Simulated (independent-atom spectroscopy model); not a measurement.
## TiCl₄: microprobe k-ratios

Material: TiCl₄, density 2.001 g/cm³ (from a DFT-relaxed cell). k-ratios are calculated against notional pure-element standards by Monte Carlo with 8000 tracks; absorption is included, secondary fluorescence is not, and H to Be give no line.

Input settings:

```yaml
task: "epma"
elements: ["Ti", "Cl"]
counts: [1, 4]
density: 2.001   # g/cm^3
beam_energy: 25.0   # keV
take_off_angle: 40   # deg
```

Beam 25 keV at normal incidence, take-off angle 40°.

```
 line  mass share (%)  k-ratio  k / mass fraction  escaping fraction  mean depth (nm)
Ti Kα            25.2    0.202               0.80               0.78             2000
Cl Kα            74.8    0.726               0.97               0.83             2200
```

Run: 0.80 s of CPU time on 1 thread of Intel(R) Xeon(R) Processor @ 2.60GHz (shared host), peak memory 0.87 GiB. The time includes the standards where they had not yet been cached.
